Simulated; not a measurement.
A relaxed structure of SiC. These are PBE (plane waves to 420 eV, PAW, scalar-relativistic) values and carry that method's errors.

```xyz
2
Lattice="0.0000 2.0282 2.0282 2.0282 0.0000 2.0282 2.0282 2.0282 0.0000" Properties=species:S:1:pos:R:3 pbc="T T T"
Si     0.0000     0.0000     0.0000
C      2.0282     2.0282     2.0282
```

Q: Find the space group and the Wyckoff positions (tolerance 0.01 Å).

A: Space group Fm-3m (No. 225); a = 4.056 Å, b = 4.056 Å, c = 4.056 Å, α = 90.00°, β = 90.00°, γ = 90.00°

| atom | site | symmetry | x | y | z |
|---|---|---|---|---|---|
| Si | 4a | m-3m | 0.0000 | 0.0000 | 0.0000 |
| C | 4b | m-3m | 0.5000 | 0.5000 | 0.5000 |

This is the rock salt type.

Q: Give the shortest distances between elements (the closest pairs, up to four, under 3.6 Å).

A: C–Si 2.03 Å; C–C 2.87 Å; Si–Si 2.87 Å.

```yaml
volume_per_atom: 8.34 Å³
band_gap: no gap (metallic)
Density of states at the Fermi level: about 0.16 states/eV/atom (0.05 eV Fermi–Dirac broadening, 20×20×20 k-mesh)
```

No spin polarisation in the result.

The run could not lose the symmetry of its start; a randomly shaken copy of 4 atoms returns to this structure.

The relaxed structure has the type that SiC is known to take under pressure; here it was relaxed at zero pressure, from a generated start.
